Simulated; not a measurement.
MgO (rock salt, Fm-3m) at seven volumes, DFT-PBE with PAW potentials, scaled uniformly. One row is withheld.

```
V (Å³/atom)  P (GPa)  gap on the k-mesh (eV)
-----------  -------  ----------------------
8.757              ?                       ?
9.045          10.45                    5.06
9.334           4.81                    4.75
9.623          -0.02                    4.46
9.911          -4.16                    4.19
10.200         -7.72                    3.94
10.489        -10.77                    3.70
```

Problem. Fit the shown pressures and predict the withheld one.

Solution. P = (3/2)B₀(x^(7/2) − x^(5/2))[1 + (3/4)(B′ − 4)(x − 1)] with x = (V₀/V)^(2/3). Least squares on the six rows gives V₀ = 9.621 Å³/atom, B₀ = 149 GPa, B′ = 4.11. At V = 8.757, x = 1.0647 and P = 17.02 GPa. The run itself gave 17.04 GPa.

Problem. Do the same for the gap.

Solution. A parabola in y = ln(V/V₀) gives E_g = 4.46 + (-9.3)y + (6)y² eV; at y = -0.0941 that is 5.39 eV. The run gave 5.40 eV.

The PBE relaxation kept the symmetry of its start; phonons on a q-mesh show no instability.

Potentials: the later of the program's two PAW sets.
